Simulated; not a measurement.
SiNi3 (Cu3Au type), relaxed and computed with several functionals (plane waves, PAW).

```csv
functional,a (Å),ΔH_f (eV/atom)
r²SCAN,3.464,-0.44
LDA,3.428,-0.55
PBEsol,(withheld),(withheld)
PBE,3.506,-0.46
```

### Question
What belongs in the gaps?

### Answer

- PBEsol, a (Å): 3.461
- PBEsol, ΔH_f (eV/atom): -0.53

All cells were relaxed under the symmetry of their starts (and spin orders); stability against distortions was not tested throughout. Rows with no word on spin ran without spin polarisation.

Potentials: the later of the program's two PAW sets.

The program is a plane-wave DFT code.

Formation energies count from the lowest solids of the elements computed at the same level, not from gases.
